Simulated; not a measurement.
## BLYP + D3(BJ) volumes against measured ones

Plane waves and PAW to 420 eV, scalar-relativistic (no spin–orbit coupling). k-meshes: Th3N4 8×8×8, ThGe 6×6×6, ThGe2Pd2 8×8×8, ThSeO 6×6×4, ThTe 6×6×6, ThTl3 6×6×6. Gaussian smearing of 0.05 eV, spin: none. Each cell was relaxed to zero pressure and fitted.

```csv
compound,space group,measured volume (Å³/atom)
Th3N4,R-3m,16.96
ThGe,Fm-3m,27.63
ThGe2Pd2,I4/mmm,18.64
ThSeO,P4/nmm,19.10
ThTe,Pm-3m,28.02
ThTl3,Pm-3m,26.76
```

Question: How far off is BLYP + D3(BJ)?

Answer: 
```json
{"compound": "Th3N4", "computed V0 (Å³/atom)": "16.91", "error (%)": "-0.3", "B0 (GPa)": "141"}
{"compound": "ThGe", "computed V0 (Å³/atom)": "27.74", "error (%)": "+0.4", "B0 (GPa)": "89"}
{"compound": "ThGe2Pd2", "computed V0 (Å³/atom)": "18.77", "error (%)": "+0.7", "B0 (GPa)": "134"}
{"compound": "ThSeO", "computed V0 (Å³/atom)": "19.09", "error (%)": "-0.1", "B0 (GPa)": "125"}
{"compound": "ThTe", "computed V0 (Å³/atom)": "27.95", "error (%)": "-0.2", "B0 (GPa)": "87"}
{"compound": "ThTl3", "computed V0 (Å³/atom)": "27.63", "error (%)": "+3.3", "B0 (GPa)": "62"}
```

Over these 6 crystals the mean error is +0.6 % and the mean absolute one 0.8 %. The measured cells are mostly at room temperature, the calculation at zero kelvin without zero-point motion; part of the error can come from the PAW datasets, made for PBE, and from the spin–orbit coupling left out. Runs with a U, poor fits and states in doubt are left out.

Caveats: pairwise dispersion coefficients are little tested past Rn; the cell was built from a structure type's sites at the measured volume (Th3N4, ThGe2Pd2, ThSeO, ThTe, ThTl3).

Cost: 36 of the runs behind this (inputs of 2 to 7 atoms) took 0.42 to 14 s of wall time each (median 3.7 s), on 4 to 8 threads of various AMD EPYC, Arm Neoverse and Intel Xeon processors. Launch command of the longest: `dft run input.yaml --threads 8 --pin off --max-ram 12288MiB --backend cpu --events-out ev --progress --plain --runs-dir out`. The hosts were shared with other jobs. The program was a development build.
